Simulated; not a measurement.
LiTaO3:
```yaml
crystal:
  lattice:
    - [2.56942, 1.48345, 4.58867]
    - [-2.56942, 1.48345, 4.58867]
    - [0.00000, -2.96691, 4.58867]
  atoms:
    - { symbol: Li, position: [0.28213, 0.28213, 0.28213] }
    - { symbol: Li, position: [0.78213, 0.78213, 0.78213] }
    - { symbol: Ta, position: [0.99905, 0.99905, 0.99905] }
    - { symbol: Ta, position: [0.49905, 0.49905, 0.49905] }
    - { symbol: O, position: [0.61726, 0.22519, 0.86456] }
    - { symbol: O, position: [0.22519, 0.86456, 0.61726] }
    - { symbol: O, position: [0.86456, 0.61726, 0.22519] }
    - { symbol: O, position: [0.11726, 0.36456, 0.72519] }
    - { symbol: O, position: [0.72519, 0.11726, 0.36456] }
    - { symbol: O, position: [0.36456, 0.72519, 0.11726] }
```

Tensor components refer to the Cartesian frame of this cell.

Give the proper piezoelectric stress tensor with relaxed ions from PBEsol (plane waves, PAW).

In C/m², rows x, y, z, Voigt columns; mesh uncertainty up to 0.01.
```
 0.00   0.00   0.00   0.00   2.72  -2.03
-2.03   2.03   0.00   2.72   0.00   0.00
-0.13  -0.13   1.58   0.00   0.00   0.00
```

The elastic tensor of the same run (GPa):

```
  231   50.2   82.8  -10.2    0.0    0.0
 50.2    231   82.8   10.2    0.0    0.0
 82.8   82.8    273    0.0    0.0    0.0
-10.2   10.2    0.0   94.0    0.0    0.0
  0.0    0.0    0.0    0.0   94.0  -10.2
  0.0    0.0    0.0    0.0  -10.2   90.6
```

Convert to strain constants d = e·S.

In pC/N:
```
  0.0    0.0    0.0    0.0   26.8  -19.3
 -9.7    9.7    0.0   26.8    0.0    0.0
 -2.6   -2.6    7.4    0.0    0.0    0.0
```

Space group R3c. The cell was relaxed with PBEsol under the symmetry of its start. The run is not spin-polarised. Signs of piezoelectric constants follow the polarity of the cell as given. Spin–orbit coupling is left out wherever it is not named.

Potentials: the earlier of the program's two PAW sets. The files were generated under PBE; for other functionals the program regenerates the frozen cores, and for LDA and PBEsol the local potential too.
